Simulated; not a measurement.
### Question
Monolayer PtSb$_{2}$ (planar pentagonal (Cairo)-type, P4/mbm in the vacuum cell, 6 atoms) is relaxed with DFT-PBE with PAW potentials. What in-plane lattice constant results?

### Answer
a = 6.720 Å.

Electronic character: metallic. Work function: 4.99 eV. Gap with spin–orbit coupling: none. Highest zone-centre frequency: 215 cm⁻¹. Dynamical stability at Γ: no clearly imaginary mode.

The layer was typed in or built on a layer type; whether it exists free-standing was not checked. It is flat by the symmetry kept. The cell was relaxed with PBE under the symmetry of its start. No spin polarisation was allowed. As this level gives no gap, phonon frequencies hold no LO–TO term and depend on the k-mesh and smearing (Fermi–Dirac, 0.1 eV here). Scalar-relativistic: spin–orbit coupling is off unless named, which matters more the heavier the elements.

Potentials: the later of the program's two PAW sets.
